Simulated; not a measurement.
# HfOs: relaxation

The command:

```bash
dft run input.yaml --threads 2 --pin off --max-ram 2560MiB --backend cpu --events-out ev --progress --plain --runs-dir out
```

The input file (plane waves):

```yaml
crystal:
  lattice:
    - [3.19935, 0.0, 0.0]
    - [0.0, 3.19935, 0.0]
    - [0.0, 0.0, 3.19935]
  atoms:
    - { symbol: Hf, position: [0.0, 0.0, 0.0] }
    - { symbol: Os, position: [0.5, 0.5, 0.5] }
  symmetry: { tolerance: 0.0003 }
kpoints:
  mp_grid: { grid: [8, 8, 8], shift: [0, 0, 0] }
magnetization:
  noncollinear: true
  spin_orbit: true
scf:
  occupations: { method: gaussian, width: 0.0173 }
  lower_state_search: "off"
hamiltonian:
  pseudopotentials: { kind: paw_fr }
  xc: r2scan
basis:
  ecutwfc: 500
  fft_grid_basis: typed
relax:
  max_steps: 80
  cell: { p_target: 0.0 }
output:
  forces: true
  stress: true
  eigenvalues: true
  bader: true
  populations: true
  elf: true
  write_potential: true
  volumetric_format: npy
  dos:
    e_range: [-12, 8]
    de: 0.05
    projected: { site_lists: { Hf: [Hf], Os: [Os] } }
    method: { smearing: { sigma: 0.1, scheme: gaussian } }
checkpoint:
  read: saved_state
```

Origin of the cell: a known structure type with other elements, at an estimated volume, so it need not be a known compound.

The saved state is a converged single point of the same cell.

Steps («new basis» is an SCF on plane waves selected anew at the same cell):

```tsv
step	ΔF (meV/atom)	max force component (eV/Å)	P (GPa)	volume (Å³)	SCF iterations	step was
1	0.0	0.000	10.43	32.75	8	accepted
2	104.0	0.000	-19.59	37.90	9	rejected
3	-21.2	0.000	-1.47	34.37	11	accepted
4	-21.7	0.000	-0.03	34.16	6	accepted
5	-22.0	0.000	-0.01	34.16	7	new basis
```

Before:

Space group Pm-3m (No. 221); the run's cell has a = 3.199 Å, b = 3.199 Å, c = 3.199 Å, α = 90.00°, β = 90.00°, γ = 90.00°. Shortest distances: Hf–Os 2.77 Å, Hf–Hf 3.20 Å, Os–Os 3.20 Å.

After:

Space group Pm-3m (No. 221); the run's cell has a = 3.245 Å, b = 3.245 Å, c = 3.245 Å, α = 90.00°, β = 90.00°, γ = 90.00°. Shortest distances: Hf–Os 2.81 Å, Hf–Hf 3.24 Å, Os–Os 3.24 Å.

```
CELL_PARAMETERS angstrom
3.24480 0.00000 0.00000
0.00000 3.24480 0.00000
0.00000 0.00000 3.24480
ATOMIC_POSITIONS crystal
Hf 0.00000 0.00000 0.00000
Os 0.50000 0.50000 0.50000
```

- Free energy lowered by: 22.0 meV/atom
- Volume change: 4.32 %
- Final pressure: -0.01 GPa
- Relaxation steps listed: 5
- Formation energy (elements under the same functional, gases as molecules, uncorrected): -0.772 eV/atom
- Gap on the mesh: none (metal)

Caveats: no moments, though an odd count or open d shells may carry them; the relaxation held the start's symmetry, so the end may be a saddle point.

Time: 56 s of wall time on 2 CPU thread(s) of a shared host, from a saved density.
